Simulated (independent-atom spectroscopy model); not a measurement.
Calculated: angle-resolved photoelectron peak ratio of a uniform film on a substrate, with effective attenuation lengths from TPP-2M inelastic mean free paths (nominal band gaps) corrected for elastic scattering by the single-scattering albedo, Dirac-Hartree-Slater cross sections, magic-angle geometry in the dipole approximation. Angles are from the surface normal. Film Zr (6.13 g/cm³) on SiO₂ (2.2 g/cm³), photon energy 1486.7 eV, peaks Zr 3p3/2 (film) and O 1s (substrate).

Attenuation lengths: 2.01 nm for the film peak in the film, 1.71 nm for the substrate peak in the film and 2.59 nm in the substrate.

**Question.** The model is R = R∞·[1 − exp(−d/(L_f cos θ))]/exp(−d/(L_s cos θ)), with L_f and L_s the lengths of the film and substrate peaks in the film, and R∞ = 1.257 the ratio of the two bulk signals. How thick is the film?

```csv
emission angle (°),film/substrate ratio
0,1.43
10,1.46
20,1.57
30,1.79
40,2.19
45,2.51
50,2.98
55,3.69
```

**Answer.** d = 1.4 nm. At normal emission 1 − exp(−d/L_f) = 0.502 and exp(−d/L_s) = 0.441, which gives R ≈ 1.43.
